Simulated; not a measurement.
GaSb in space group P6_3mc (No. 186; Ga on 2b, Sb on 2b, Ga on 2a, Sb on 2a) under volume change, DFT-r²SCAN with PAW potentials, shape and atoms relaxed at each volume.

| V (Å³/atom) | E − E(relaxed) (meV/atom) | P (GPa) | gap on the k-mesh (eV) |
|---|---|---|---|
| 26.217 | 46.5 | 6.27 | 0.76 |
| 27.081 | 19.4 | 3.82 | 0.69 |
| 27.945 | ? | ? | ? |
| 28.810 | 0.0 | 0.00 | 0.42 |
| 29.674 | 4.1 | -1.47 | 0.20 |
| 31.402 | ? | ? | ? |

Problem. Some entries are withheld; supply them.

Solution. 
- 27.945, E − E(relaxed) (meV/atom): 4.6
- 27.945, P (GPa): 1.75
- 27.945, gap on the k-mesh (eV): 0.61
- 31.402, E − E(relaxed) (meV/atom): 32.4
- 31.402, P (GPa): -3.65
- 31.402, gap on the k-mesh (eV): 0.00

Problem. What does a third-order Birch–Murnaghan fit give for V₀, B₀ and B′?

Solution. V₀ = 28.81 Å³/atom, B₀ = 52.7 GPa, B′ = 4.9.

The start of the workflow was typed in or built on a structure type; the Crystallography Open Database copy checked does not list it. It is not the phase usual at ambient conditions (space group No. 216). The cell was relaxed with r²SCAN under the symmetry of its start; its stability against distortions is not shown here. Spin–orbit coupling is left out wherever it is not named.

Potentials: the earlier of the program's two PAW sets. The files were generated under PBE; for other functionals the program regenerates the frozen cores, and for LDA and PBEsol the local potential too.
